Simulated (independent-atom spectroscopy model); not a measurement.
## X-ray reflectivity of TiN / Pd / Zr / GaAs

Simulated: specular X-ray reflectivity by Parratt recursion with Névot-Croce roughness and Henke factors; no beam divergence or background; θ is the grazing angle of incidence, not 2θ. Photon energy 8047.8 eV; layers from the top.

| layer | density (g/cm³) | thickness (nm) | roughness of its top (nm) |
| --- | --- | --- | --- |
| TiN | 5.19 | 5.78 | 0.86 |
| Pd | 11.97 | 2.65 | 0.68 |
| Zr | 5.58 | 5.81 | 0.88 |
| GaAs | 5.32 | substrate | 0.62 |

(θ (°), log₁₀ R): (0.100, -0.02), (0.150, -0.03), (0.200, -0.04), (0.250, -0.06), (0.300, -0.10), (0.350, -0.28), (0.400, -0.53), (0.450, -0.90), (0.500, -1.38), (0.550, -1.89), (0.600, -2.12), (0.650, -2.02), (0.700, -1.93), (0.750, -1.91), (0.800, -1.95), (0.850, -2.07), (0.900, -2.24), (0.950, -2.47), (1.000, -2.75), (1.050, -3.09), (1.100, -3.46), (1.150, -3.76), (1.200, -3.90), (1.250, -3.91), (1.300, -3.90), (1.350, -3.94), (1.400, -4.02), (1.450, -4.16), (1.500, -4.36), (1.550, -4.61), (1.600, -4.88), (1.650, -5.12), (1.700, -5.29), (1.750, -5.43), (1.800, -5.59), (1.850, -5.79), (1.900, -6.00), (1.950, -6.16), (2.000, -6.22), (2.050, -6.24)

The reflectivity stays below one half from 0.4° on. Away from its ends the grid shows 1 minimum deeper than 0.02 in log₁₀ R, and log₁₀ R is -6.2 at 2.05°.
